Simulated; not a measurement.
Input:

Input:
```yaml
crystal:
  lattice:
    - [0.0, 3.3596175691, 3.3596175691]
    - [3.3596175691, 0.0, 3.3596175691]
    - [3.3596175691, 3.3596175691, 0.0]
  atoms:
    - { symbol: Sr, position: [0.0, 0.0, 0.0] }
    - { symbol: Te, position: [0.5, 0.5, 0.5] }
kpoints:
  mp_grid: { grid: [7, 7, 7] }
basis: { xc_grid: 2 }
hamiltonian:
  xc: pbe
  pseudopotentials: { kind: paw }
scf:
  occupations: { method: gaussian, width: 0.01 }
relax:
  f_tol: 0.01
  max_steps: 60
  cell: { stress_tol: 0.004 }
output: { eigenvalues: true }
```

Output (shortened):

```
Pseudopotential: Sr, paw, valence charge 10
Pseudopotential: Te, paw, valence charge 16
Functional definition: PBE
Crystal: 2 atoms, lattice volume = 75.840 Å³
Basis set: ecut = 420 eV, 1459 PW (Γ), exchange–correlation on 64×64×64 points (8 copies of the dense FFT grid, shifted against one another)
Bands: 17, of which v1, the nominal top of the filled ones, is band 13 counted from 1 (12 counted from 0)
Symmetry: 48 space group operations
Space group: Fm-3m (ITA 225), of the structure as read, at distance tolerance 4.2e-5 Å
k-points: 20 of 343
SCF iter   1: F=—  HF=-10527.678503 eV  |F-HF|=—  |Δ(HF+E_count)|=         —  Δρ=4.96e-4  dr2=2.52e-4  ethr=1.77e-3  ⟨swp⟩=9.5  Hψ=2283  notcnv=0
preconditioner: auto → none
SCF iter   2: F=—  HF=-10527.679211 eV  |F-HF|=—  |Δ(HF+E_count)|=   7.07e-4  Δρ=2.29e-4  dr2=5.95e-5  ethr=9.70e-7  ⟨swp⟩=3.5  Hψ=1030  notcnv=0
SCF iter   3: F=—  HF=-10527.679276 eV  |F-HF|=—  |Δ(HF+E_count)|=   6.58e-5  Δρ=1.51e-4  dr2=4.52e-5  ethr=2.29e-7  ⟨swp⟩=2.0  Hψ=678  notcnv=0
SCF iter   4: F=—  HF=-10527.679259 eV  |F-HF|=—  |Δ(HF+E_count)|=   1.73e-5  Δρ=5.79e-5  dr2=5.43e-6  ethr=1.74e-7  ⟨swp⟩=2.0  Hψ=408  notcnv=0
SCF iter   5: F=—  HF=-10527.679258 eV  |F-HF|=—  |Δ(HF+E_count)|=   7.02e-7  Δρ=9.41e-6  dr2=1.14e-7  ethr=2.09e-8  ⟨swp⟩=3.0  Hψ=600  notcnv=0
SCF iter   6: F=-10527.679258 eV  HF=-10527.679258 eV  |F-HF|=7.59e-9  |Δ(HF+E_count)|=   1.56e-9  Δρ=2.20e-6  dr2=7.91e-9  ethr=3.85e-10  ⟨swp⟩=7.3  Hψ=1501  notcnv=0
SCF 1 converged in 6 iterations: F = -10527.679258 eV  dr2 = 7.91e-9
relax step   1: F+E_penalty+E_count = -10527.67925828 eV  Δ(F+E_penalty+E_count) = +0.000e0 eV  max|allowed force component| = 0.0 eV/Å  Δτ_max = 0.0000 Å  P = -0.009 GPa  Ω = 75.840 Å³  (6 SCF iters, dr2 threshold 1.00e-7 eV, accepted)
Crystal: 2 atoms, lattice volume = 75.819 Å³
iter 1 solved again at ethr=4.35e-10 eV; its pass at ethr=3.10e-3 eV (dr2=1.13e-7 eV) is discarded
SCF iter   1: F=—  HF=-10527.679263 eV  |F-HF|=—  |Δ(HF+E_count)|=         —  Δρ=7.54e-6  dr2=1.11e-7  ethr=4.35e-10  ⟨swp⟩=3.0  Hψ=2349  notcnv=0
preconditioner: auto → none
SCF iter   2: F=—  HF=-10527.679260 eV  |F-HF|=—  |Δ(HF+E_count)|=   2.42e-6  Δρ=3.12e-6  dr2=1.02e-8  ethr=4.26e-10  ⟨swp⟩=2.3  Hψ=445  notcnv=0
SCF iter   3: F=—  HF=-10527.679260 eV  |F-HF|=—  |Δ(HF+E_count)|=  5.24e-10  Δρ=1.50e-6  dr2=2.04e-9  ethr=3.92e-11  ⟨swp⟩=2.2  Hψ=451  notcnv=0
SCF iter   4: F=-10527.679260 eV  HF=-10527.679260 eV  |F-HF|=4.73e-11  |Δ(HF+E_count)|=  9.17e-10  Δρ=3.52e-7  dr2=1.48e-10  ethr=1.00e-12  ⟨swp⟩=4.0  Hψ=1415  notcnv=0
SCF 2 converged in 4 iterations: F = -10527.679260 eV  dr2 = 1.48e-10
relax step   2: F+E_penalty+E_count = -10527.67926032 eV  Δ(F+E_penalty+E_count) = -2.039e-6 eV  max|allowed force component| = 0.0 eV/Å  Δτ_max = 0.0000 Å  P = +0.000 GPa  Ω = 75.819 Å³  energy of the carried Pulay correction = +1.439e-6 eV  (4 SCF iters, …
Crystal: 2 atoms, lattice volume = 75.819 Å³
iter 1 solved again at ethr=4.51e-7 eV; its pass at ethr=3.10e-3 eV (dr2=1.17e-4 eV) is discarded
SCF iter   1: F=—  HF=-10527.679266 eV  |F-HF|=—  |Δ(HF+E_count)|=         —  Δρ=7.58e-7  dr2=2.68e-10  ethr=4.51e-7  ⟨swp⟩=4.5  Hψ=3430  notcnv=0
preconditioner: auto → none
SCF iter   2: F=—  HF=-10527.679260 eV  |F-HF|=—  |Δ(HF+E_count)|=   5.85e-6  Δρ=4.75e-7  dr2=1.39e-10  ethr=1.03e-12  ⟨swp⟩=5.0  Hψ=1186  notcnv=0
SCF iter   3: F=—  HF=-10527.679260 eV  |F-HF|=—  |Δ(HF+E_count)|=  2.00e-11  Δρ=2.68e-7  dr2=3.90e-11  ethr=5.33e-13 (applied; sched 1.00e-12)  ⟨swp⟩=2.4  Hψ=604  notcnv=0
SCF iter   4: F=—  HF=-10527.679260 eV  |F-HF|=—  |Δ(HF+E_count)|=  1.64e-11  Δρ=4.90e-8  dr2=3.26e-12  ethr=1.50e-13 (applied; sched 1.00e-12)  ⟨swp⟩=2.1  Hψ=510  notcnv=0
SCF iter   5: F=—  HF=-10527.679260 eV  |F-HF|=—  |Δ(HF+E_count)|=  3.64e-12  Δρ=3.70e-8  dr2=9.14e-13  ethr=1.25e-14 (applied; sched 1.00e-12)  ⟨swp⟩=2.0  Hψ=596  notcnv=0
SCF iter   6: F=-10527.679260 eV  HF=-10527.679260 eV  |F-HF|=1.82e-12  |Δ(HF+E_count)|=  3.64e-12  Δρ=1.67e-8  dr2=1.06e-13  ethr=1.00e-12  ⟨swp⟩=3.0  Hψ=1329  notcnv=0
SCF 3 converged in 6 iterations: F = -10527.679260 eV  dr2 = 1.06e-13
relax step   3: F+E_penalty+E_count = -10527.67926032 eV  Δ(F+E_penalty+E_count) = -2.365e-11 eV  max|allowed force component| = 0.0 eV/Å  Δτ_max = 0.0000 Å  P =  0.000 GPa  Ω = 75.819 Å³  stress off target by 7.14e-6 GPa  SCF on the basis re-selected at this …
basis re-selected at this cell: Δ(F+E_penalty+E_count) = -2.365e-11 eV, ΔP =  0.000 GPa vs the last step
the relaxation is at rest under the 48 symmetry operations that the run kept from its start: a minimum is not shown …
SCF converged after 6 iterations
Stability not checked: this state was not tested for a lower state beside it, because too few of the mixer's solves of this state at the end of the SCF gave a …
Free energy (F): -10527.679260 eV
Harris-Foulkes:  -10527.679260 eV  (|F-HF|=1.82e-12)
Internal energy: -10527.679260 eV  (E = F + TS)
E sigma→0 (E₀):  -10527.679260 eV
Fermi energy:    7.344457 eV
--- Per-component energies (eV) ---
  E_band       = -380.203847
  E_kinetic    = 425.512413
  E_local      = -2124.283857  (includes V_loc(G=0)·N_el)
  E_nonlocal   = -107.939562
  E_hartree    = 1057.618327
  E_xc         = -298.073775
  E_vxc        = -266.827602  (∫ρ·V_xc dr)
  E_paw        = -7357.706089  (= ΣΔE_a)
  E_vpaw       = -421.901734  (= ΣTr[D̂ρ^β])
  E_aug_tail   = -0.000175  (compensation charges beyond the density's cutoff)
  E_ewald      = -2122.806542
  E_smearing   =  0.000000  (= −TS)
  E_closure    = 0.000000  (closes the sum)
  Σ components = -10527.679260   (vs F -10527.679260, Δ=0.00e0)
  [band-id]    e_kinetic+e_local+e_nonlocal+2·e_hartree+e_vxc+e_vpaw+e_augmentation_tail = -380.203863   (vs E_band -380.203847, Δ=-1.55e-5)
--- Forces (eV/Å), atoms counted from 1 ---
  atom   1  Sr     0.00000000     0.00000000     0.00000000
  atom   2  Te     0.00000000     0.00000000     0.00000000
  max |Σ_I F_I| component: 0.0 eV/Å
--- Stress (GPa, compression-positive) ---
       -0.000007       0.000000       0.000000
        0.000000      -0.000007       0.000000
        0.000000       0.000000      -0.000007
  P = ⅓ Tr σ =  0.0000 GPa ( 0.000 kbar)
--- Band table (eV; the first three rows and the last of 20) ---
  k-point 0: bands = ["-28.6669", "-28.6669", "-28.6566", "-28.6566", "-28.6566", "-28.2596", "-10.2470", "-10.2470", "-10.2470", "-3.4690", "6.4267", "6.4267", "6.4267", "9.1747", "9.7460", "9.7460", "9.7460"]
  k-point 1: bands = ["-28.6669", "-28.6669", "-28.6566", "-28.6565", "-28.6565", "-28.2589", "-10.2689", "-10.2479", "-10.2479", "-3.3667", "5.6281", "6.1627", "6.1627", "9.5611", "10.0045", "10.0045", "10.3181"]
  k-point 2: bands = ["-28.6669", "-28.6669", "-28.6565", "-28.6564", "-28.6564", "-28.2574", "-10.3170", "-10.2498", "-10.2498", "-3.1233", "4.4848", "5.7074", "5.7074", "9.7245", "10.6541", "10.6541", "11.7855"]
  k-point 19: bands = ["-28.6716", "-28.6668", "-28.6565", "-28.6564", "-28.6561", "-28.2499", "-10.3065", "-10.3039", "-10.2741", "-2.9476", "4.6764", "4.8299", "5.2716", "9.9169", "10.8653", "11.1070", "12.1280"]
--- Relaxed structure (2 steps of the walk, 2 accepted, 1 SCFs on fresh bases) ---
  F+E_penalty+E_count = -10527.67926032 eV   max|allowed force component| = 0.0 eV/Å   (the final SCF, on the basis selected at the relaxed cell)
  cell:  # Å, volume = 75.8191 Å³
    - [0.0, 3.3593056197934144, 3.3593056197934144]
    - [3.3593056197934144, 0.0, 3.3593056197934144]
    - [3.3593056197934144, 3.3593056197934144, 0.0]
  atoms:
    - { symbol: Sr, position: [0.0, 0.0, 0.0] }
    - { symbol: Te, position: [0.49999999999999994, 0.49999999999999994, 0.49999999999999994] }
```

Cost: roughly 3 core-seconds on shared cores.

The cell was relaxed with PBE under the symmetry of its start. Spin–orbit coupling is left out wherever it is not named.

Potentials: the later of the program's two PAW sets.

The program is a plane-wave DFT code.
